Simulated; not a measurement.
One crystal and one scan (energy over volume and axial ratio) at two levels, r2SCAN (plane waves to 500 eV, PAW, scalar-relativistic) and PBE (plane waves to 420 eV, PAW, scalar-relativistic), each from its own relaxed cell and on its own mesh. The cell shown is that of r2SCAN.

ScPt$_{3}$ (Cu3Au type)

```xyz
4
Lattice="3.9783 0.0000 0.0000 0.0000 3.9783 0.0000 0.0000 0.0000 3.9783" Properties=species:S:1:pos:R:3 pbc="T T T"
Sc     0.0000     0.0000     0.0000
Pt     1.9891     1.9891     0.0000
Pt     0.0000     1.9891     1.9891
Pt     1.9891     0.0000     1.9891
```

The relaxed cell is deformed in two ways at once: its volume V is scaled, and at that volume it is stretched along z (the c axis of the conventional cell) so that c/a changes. Fractional atomic positions are held.

The energy includes the smearing's −TS. ScPt3 is run without spin polarisation. ScPt3 was relaxed with its symmetry unable to fall. Spin-orbit coupling is left out, though Pt is heavy. With partly filled bands, the response to shear is sensitive to the k mesh, so small differences along c/a are uncertain. Percentages come from the unrounded values. Both scans cover V/V₀ from 0.920 to 1.080 and (c/a)/(c/a)₀ from 0.920 to 1.080.

Results of r2SCAN:

```
Quantity                                                     Result
-----------------------------------------------------------  ------
Lattice constant a (Å)                                        3.978
Shear modulus C′ = (C11 − C12)/2 (fit, atoms clamped) (GPa)      73
```

Question: Estimate the PBE values.

Answer: 
```json
[
 {"quantity": "Lattice constant a (Å)", "PBE": "4.006", "r2SCAN − PBE": "-0.028 (-0.7 %)"},
 {"quantity": "Shear modulus C′ = (C11 − C12)/2 (fit, atoms clamped) (GPa)", "PBE": "68", "r2SCAN − PBE": "+5 (+8 %)"}
]
```

r2SCAN gives the higher value for: shear modulus C′. r2SCAN gives the lower value for: lattice constant a.

(A scan under strain: stresses follow from slopes of the energy per volume, elastic moduli from its curvatures.)
